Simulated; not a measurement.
The relaxed structure here is a generated cell of WSe2: the first start was made by placing the elements on the sites of a structure type, and the end was not matched to a known phase here, so it may be hypothetical. Known forms of WSe2 include space group No. 194.

One stationary structure of WSe2. Method: r2SCAN (plane waves to 500 eV, PAW, scalar-relativistic).

```cif
data_Se2W
_chemical_formula_sum 'W1 Se2'
_space_group_name_H-M_alt 'P 1'
_space_group_IT_number 1
_cell_length_a 4.42803
_cell_length_b 4.42803
_cell_length_c 4.42803
_cell_angle_alpha 60.000
_cell_angle_beta 60.000
_cell_angle_gamma 60.000
loop_
_space_group_symop_operation_xyz
  'x, y, z'
loop_
_atom_site_label
_atom_site_type_symbol
_atom_site_fract_x
_atom_site_fract_y
_atom_site_fract_z
_atom_site_occupancy
W1 W 0.00000 0.00000 0.00000 1
Se1 Se 0.25000 0.25000 0.25000 1
Se2 Se 0.75000 0.75000 0.75000 1
```

Question: Determine the symmetry and give the standard cell with its independent sites.

Answer: Space group Fm-3m (No. 225); a = b = c = 6.2622 Å, α = β = γ = 90.00°

```json
[
 {"atom": "W", "site": "4a", "symmetry": "m-3m", "x": "0.0000", "y": "0.0000", "z": "0.0000"},
 {"atom": "Se", "site": "8c", "symmetry": "-43m", "x": "0.2500", "y": "0.2500", "z": "0.2500"}
]
```

This is the AFLOW prototype AB2_cF12_225_a_c (C1, as in CaF2).

Question: Give the shortest distances between elements (the closest pairs, up to four, under 3.6 Å).

Answer: Se–W 2.71 Å; Se–Se 3.13 Å.

```json
{
 "volume_per_atom": "20.46 Å³",
 "band_gap": "no gap (metallic)",
 "Density of states at the Fermi level": "about 0.31 states/eV/atom (0.05 eV Fermi–Dirac broadening, 13×13×13 k-mesh)",
 "magnetic_moment": "net 0.63 μB/atom, ferromagnetic"
}
```

Spin state reached: ferromagnetic (net 0.63 μB/atom); other spin orders were not run from this start.

The run could not lose the symmetry of its start; a randomly shaken copy of 6 atoms returns to this structure.

All atoms sit on sites fixed by symmetry, so only the cell could relax.
